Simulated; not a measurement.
Task: Zr (bcc (W type), Im-3m) is relaxed with r²SCAN+D4 (plane waves, PAW). What lattice parameters of the conventional cell result?

Result: a = 3.576 Å.

This is a known high-temperature phase of the composition, computed here at zero pressure and temperature. The cell was relaxed with r²SCAN+D4 under the symmetry of its start. At this level the phase is mechanically unstable. The run is not spin-polarised. The pairwise dispersion correction was not fitted to metals.

Potentials: the later of the program's two PAW sets.
